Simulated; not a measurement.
Input:

hypothetical CeO₂ (CdI2 type)

```cif
data_CeO2
_chemical_formula_sum 'Ce1 O2'
_space_group_name_H-M_alt 'P 1'
_space_group_IT_number 1
_cell_length_a 3.60166
_cell_length_b 3.60166
_cell_length_c 4.52302
_cell_angle_alpha 90.000
_cell_angle_beta 90.000
_cell_angle_gamma 120.000
loop_
_space_group_symop_operation_xyz
  'x, y, z'
loop_
_atom_site_label
_atom_site_type_symbol
_atom_site_fract_x
_atom_site_fract_y
_atom_site_fract_z
_atom_site_occupancy
Ce1 Ce 0.00000 0.00000 0.00000 1
O1 O 0.33333 0.66667 0.20033 1
O2 O 0.66667 0.33333 0.79967 1
```

The volume is varied about the relaxed value V₀ at fixed cell shape. The atoms relax within the cell's symmetry.

These are PBE-D3(BJ) (plane waves to 420 eV, PAW, scalar-relativistic) values and carry that method's errors. k mesh 11×11×7 (Γ-centred), Fermi-Dirac smearing 0.05 eV. E stands for the smeared free energy. Compression counts positive. With the shape held, the modulus is that of even scaling; a crystal free to change shape is softer. CeO2 is run without spin polarisation. CeO2 was placed on the CdI2 prototype; in this space group it isn't among the measured cells at hand, so it is a hypothetical phase, unless it forms under other conditions; the measured ambient cells at hand have space group No. 225. CeO2 was relaxed with its symmetry unable to fall. The PAW data are the program's earlier set. The filling of the f shell was not checked against other fillings, so treat energies with care. ΔE is measured from the relaxed starting cell.

The scan covers V/V₀ from 0.940 to 1.060 in 11 points.

What bulk modulus at fixed cell shape B₀ follows from a third-order Birch-Murnaghan fit?

87.3 GPa.

What is the fitted pressure derivative B₀′?

3.7.

(Under strain, the slope of the energy per volume gives the stress and its curvature an elastic modulus.)
